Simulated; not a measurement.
KF (CsCl type, Pm-3m), a = b = c = 3.0832 Å, α = β = γ = 90.00°.

Relaxed with LDA.

### Question
Decompose the optical modes at the zone centre into irreducible representations, and say which are infrared and Raman allowed.

### Answer
Point group m-3m: Γ_opt = T1u. Infrared: T1u. Raman: none.

### Question
Assign frequencies (DFPT, plane-wave PAW LDA; without the LO–TO term).

### Answer
T1u 181 cm⁻¹.

The first step of the workflow began from a Materials Project structure, measured or hypothetical; the Crystallography Open Database copy checked does not list it. It is not the phase usual at ambient conditions (space group No. 225). The cell was relaxed with LDA under the symmetry of its start; phonons on a q-mesh show no instability.

Potentials: the later of the program's two PAW sets.
